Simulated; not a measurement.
Here is the system:

AlPd$_{3}$N (anti-perovskite, space group No. 221), a = 4.077 Å, b = 4.077 Å, c = 4.077 Å, α = 90.00°, β = 90.00°, γ = 90.00°.

This is the PBEsol-relaxed structure.

### Question
All from the unnamed program at the PBEsol level (PAW), unless another level is named. Estimate the bulk modulus (Birch–Murnaghan fit).

### Answer
193 GPa.

### Question
And the elastic constants (relaxed ions, GPa)?

### Answer
C11 = 312, C12 = 134, C44 = 29.9.

Space group Pm-3m (anti-perovskite). The start of the workflow was typed in or built on a structure type; neither database checked (COD, Materials Project) lists it. Whether it is the stable phase at ambient conditions was not checked. The PBEsol relaxation kept the symmetry of its start. At this level the phase is dynamically unstable (imaginary phonons). The run is not spin-polarised. As this level gives no gap, shear constants depend on the k-mesh and smearing (Fermi–Dirac, 0.1 eV here).

Potentials: the earlier of the program's two PAW sets. The files were generated under PBE; for other functionals the program regenerates the frozen cores, and for LDA and PBEsol the local potential too.
